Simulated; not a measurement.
Clean, relaxed (001) surface of P, space group Cmce (No. 64) (top face towards +c; atoms held fixed, by place in the list: 1, 2, 3, 4, 5, 6, 7, 8):

```yaml
crystal:
  lattice:
    - [6.64505, 0.00000, 0.00000]
    - [-1.66126, 5.09576, 0.00000]
    - [0.00000, 0.00000, 24.73451]
  atoms:
    - { symbol: P, position: [0.44681, 0.78724, 0.34365] }
    - { symbol: P, position: [0.94681, 0.78724, 0.34365] }
    - { symbol: P, position: [0.19681, 0.78724, 0.40366] }
    - { symbol: P, position: [0.69681, 0.78724, 0.40366] }
    - { symbol: P, position: [0.30319, 0.21276, 0.42788] }
    - { symbol: P, position: [0.80319, 0.21276, 0.42788] }
    - { symbol: P, position: [0.05319, 0.21276, 0.48789] }
    - { symbol: P, position: [0.55319, 0.21276, 0.48789] }
    - { symbol: P, position: [0.44356, 0.77389, 0.49809] }
    - { symbol: P, position: [0.94356, 0.77389, 0.49809] }
    - { symbol: P, position: [0.17821, 0.71234, 0.55705] }
    - { symbol: P, position: [0.67821, 0.71234, 0.55705] }
    - { symbol: P, position: [0.28193, 0.12603, 0.58860] }
    - { symbol: P, position: [0.78193, 0.12603, 0.58860] }
    - { symbol: P, position: [0.04485, 0.17773, 0.64339] }
    - { symbol: P, position: [0.54485, 0.17773, 0.64339] }
```

Theory: DFT PBE+D3(BJ), scalar-relativistic, plane waves, PAW. Plane waves to 420 eV, a k mesh through Γ of 5×6×1 on the computed 16-atom cell and Gaussian smearing (0.10 eV); no spin polarisation. A dipole correction removes the field between periodic images along c.

SH is adsorbed on the top face, one adsorbate per 33.9 Å², and relaxed from 3 starting sites (fractions of a and b). The adsorption energy is E(slab + adsorbate) − E(slab) − E(free adsorbate, spin-polarised where open-shell). Heights count from the highest slab atom after relaxation. Δφ is the top face's. Δp counts per cell along +c. Bonded neighbours lie within 1.25 times the sum of covalent radii (1.35 for H) and, on that scale, within 12 % of the closest. With the adsorbate the cell is lengthened along c to keep the vacuum.

```tsv
start	ends at	E_ads (eV)	height (Å)	shortest contact	Δφ (eV)	Δp (e·Å)	whole?
top (P) at (0.04, 0.18)	(0.97, 0.79), 1 bonded neighbour (P)	-2.77	0.81	S–P 2.15 Å	-0.38	+0.085	yes
hollow (P-P-P) at (0.21, 0.84)	(0.39, 0.91), 2 bonded neighbours (P), largest slab move 0.7 Å	-2.49	0.55	H–P 1.44 Å	-0.81	+0.166	no, it splits
bridge (P-P) at (0.29, 0.18)	(0.96, 0.79), 1 bonded neighbour (P)	-2.77	0.80	S–P 2.15 Å	-0.36	+0.082	yes
```

Among the sites tried, the lowest end comes from the top (P) at (0.04, 0.18) start; the bridge (P-P) at (0.29, 0.18) start ended within 0.02 eV of it, though not always at the same place; other sites may lie lower.

Each end is the local minimum or symmetric point that its start leads to. The slab is only 7.7 Å thick, so the energies aren't converged with thickness.

Spin polarisation was left out, and a magnetic state may lie lower.

Wall-clock times, where recorded: PBE+D3(BJ) cell relaxation (4 atoms), 1.7 min on one thread; PBE+D3(BJ) relaxation (5 runs, 2 to 18 atoms), 1.7 to 24 min each on 2 to 4 threads. They ran on various Arm Neoverse and Intel Xeon processors (where recorded). Launch command of the longest: `dft run input.yaml --threads 4 --pin off --max-ram 10240MiB --backend cpu --events-out ev --progress --plain --runs-dir out`. Each time covers all that its run computed. Some hosts were shared, and the program was a development build.
